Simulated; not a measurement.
Consider the following.

Fe₃C:
```
Fe3C
1.0
    4.57094     0.00000     0.00000
   -2.28547     3.95855     0.00000
    0.00000     0.00000     4.24120
Fe C
6 2
Direct
  0.00000   0.68041   0.50000
  0.31959   0.00000   0.00000
  0.31959   0.31959   0.50000
  0.00000   0.31959   0.00000
  0.68041   0.00000   0.50000
  0.68041   0.68041   0.00000
  0.66667   0.33333   0.75000
  0.33333   0.66667   0.25000
```
The run is spin-polarised.

This is the PBEsol-relaxed structure.

Problem. All from DFT-PBEsol with PAW potentials, unless another level is named. Give the magnetic order.

Solution. ferromagnetic.

Space group P6_322. The first step of the workflow began from a Materials Project structure, measured or hypothetical; the Crystallography Open Database copy checked does not list it. COD files the formula under space group No. 62, so this cell is another polymorph or a model. Whether it is the stable phase at ambient conditions was not checked. Symmetry was held in the PBEsol relaxation; whether a distortion lowers the energy is not shown. Magnetic state: ferromagnetic, chosen from 4 collinear starts compared on coarse meshes (ties went to the first, and starts can fall back to one state), not a proven ground state.

Potentials: the earlier of the program's two PAW sets. The files were generated under PBE; for other functionals the program regenerates the frozen cores, and for LDA and PBEsol the local potential too.
